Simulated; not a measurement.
CuI (wurtzite), relaxed with LDA (plane waves, PAW): a = b = 4.1309 Å, c = 6.8114 Å, α = β = 90.00°, γ = 120.00°.

| Item | Result |
|---|---|
| gap (eV) | 1.27 |
| ΔH_f (eV/atom) | -0.11 |
| electron conductivity mass (mₑ) | 0.14 |

Task: The same phase is relaxed and computed with r²SCAN in the same code. What are the cell and these values now?

Result: a = b = 4.245 Å, c = 7.003 Å, α = β = 90.00°, γ = 120.00°.

- gap (eV): 1.72
- ΔH_f (eV/atom): -0.19
- electron conductivity mass (mₑ): 0.18

Not the usual ambient phase: CuI, wurtzite. All cells were relaxed under the symmetry of their starts (and spin orders); stability against distortions was not tested throughout. Rows with no word on spin ran without spin polarisation. Scalar-relativistic: spin–orbit coupling is off unless named, which matters more the heavier the elements.

Potentials: the later of the program's two PAW sets.

The program is a plane-wave DFT code.

Formation energies count from the lowest solids of the elements computed at the same level, not from gases.
